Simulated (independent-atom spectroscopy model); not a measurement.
Calculated: specular X-ray reflectivity by Parratt recursion with Névot-Croce roughness and Henke factors; no beam divergence or background; θ is the grazing angle of incidence, not 2θ. Photon energy 8047.8 eV (λ = 1.5406 Å).

Task: A film of B₄C lies on MgO (density 3.58 g/cm³, roughness 0.48 nm). What thickness, density and surface roughness give this curve?

(θ (°), log₁₀ R): (0.100, 0.00), (0.150, 0.00), (0.200, 0.00), (0.250, -0.02), (0.300, -1.30), (0.350, -3.00), (0.400, -2.82), (0.450, -2.48), (0.500, -2.42), (0.550, -2.47), (0.600, -2.60), (0.650, -2.78), (0.700, -3.03), (0.750, -3.35), (0.800, -3.79), (0.850, -4.48), (0.900, -6.06), (0.950, -4.80), (1.000, -4.36), (1.050, -4.19), (1.100, -4.15), (1.150, -4.18), (1.200, -4.29), (1.250, -4.45), (1.300, -4.68), (1.350, -4.98), (1.400, -5.38), (1.450, -5.80), (1.500, -5.86), (1.550, -5.65), (1.600, -5.49), (1.650, -5.42), (1.700, -5.43), (1.750, -5.49), (1.800, -5.60), (1.850, -5.75), (1.900, -5.95), (1.950, -6.16), (2.000, -6.35), (2.050, -6.47)

Result: The curve was made with thickness 7.56 nm, density 2.18 g/cm³ and roughness 0.81 nm. In a fit the fringe spacing fixes the thickness, the fringe contrast the density (the film is lighter than the substrate, whose critical angle can dominate), and the decay at high angle the roughness. Three successive clear minima on this grid, from 0.35° to 1.5°, give λ/(2Δsin θ) ≈ 7.7 nm without a refraction correction.
